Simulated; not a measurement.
KTaO3 (cubic perovskite), relaxed with PBE (plane waves, PAW): a = b = c = 4.0232 Å, α = β = γ = 90.00°.

gap (eV): 2.17
ΔH_f (eV/atom): -2.65
B₀ by P(V) fit (GPa): 189

Task: The same phase is relaxed and computed with r²SCAN in the same code. What are the cell and these values now?

Result: a = b = c = 3.9893 Å, α = β = γ = 90.00°.

- gap (eV) = 2.64
- ΔH_f (eV/atom) = -2.91
- B₀ by P(V) fit (GPa) = 210

All cells were relaxed under the symmetry of their starts (and spin orders); stability against distortions was not tested throughout. Rows with no word on spin ran without spin polarisation. Spin–orbit coupling is left out wherever it is not named.

Potentials: the earlier of the program's two PAW sets.

The program is a plane-wave DFT code.

Formation energies count from the lowest solids of the elements computed at the same level, not from gases.
